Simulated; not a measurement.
KMgF$_{3}$:
```cif
data_F3KMg
_chemical_formula_sum 'K1 Mg1 F3'
_space_group_name_H-M_alt 'P 1'
_space_group_IT_number 1
_cell_length_a 3.98369
_cell_length_b 3.98369
_cell_length_c 3.98369
_cell_angle_alpha 90.000
_cell_angle_beta 90.000
_cell_angle_gamma 90.000
loop_
_space_group_symop_operation_xyz
  'x, y, z'
loop_
_atom_site_label
_atom_site_type_symbol
_atom_site_fract_x
_atom_site_fract_y
_atom_site_fract_z
_atom_site_occupancy
K1 K 0.50000 0.50000 0.50000 1
Mg1 Mg 0.00000 0.00000 0.00000 1
F1 F 0.00000 0.50000 0.00000 1
F2 F 0.50000 0.00000 0.00000 1
F3 F 0.00000 0.00000 0.50000 1
```

Relaxed with r²SCAN.

Task: Decompose the optical modes at the zone centre into irreducible representations, and say which are infrared and Raman allowed.

Result: Point group m-3m: Γ_opt = 3T1u + T2u. Infrared: T1u. Raman: none.

Task: Assign frequencies (DFPT, r²SCAN (plane waves, PAW); without the LO–TO term).

Result: T1u 158, T2u 195, T1u 293, T1u 476 cm⁻¹.

Space group Pm-3m (cubic perovskite). Symmetry was held in the r²SCAN relaxation.

Potentials: the earlier of the program's two PAW sets. The files were generated under PBE; for other functionals the program regenerates the frozen cores, and for LDA and PBEsol the local potential too.
